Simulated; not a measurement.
With PBE in a plane-wave PAW code, BaTi2Te2O in the tetragonal phase (P4/mmm; Ba on 1a, Ti on 2e, Te on 2h, O on 1b) relaxes to a = 4.126 Å, c = 8.144 Å. Ba has 8 nearest neighbours from 3.56 Å (cubic); O has 4 nearest neighbours from 2.06 Å (square planar). Its formation energy from the elements is -1.52 eV/atom, with no fitted shifts.

Electronic character: metallic (no gap). The magnetic state found is non-magnetic (starting moments vanished).

The start of the workflow was typed in or built on a structure type; neither database checked (COD, Materials Project) lists it. Its standing as an ambient phase is unchecked. The PBE relaxation kept the symmetry of its start; whether a distortion lowers the energy is not shown. The workflow began spin-polarised and lost its moments. The compound may be a true metal, but semilocal functionals without U, or a wrong spin order, can also close a gap. The references are the lowest solids computed at this level, not always the standard phases (solids in place of the gases). Scalar-relativistic: spin–orbit coupling is off unless named, which matters more the heavier the elements.

Potentials: the earlier of the program's two PAW sets.
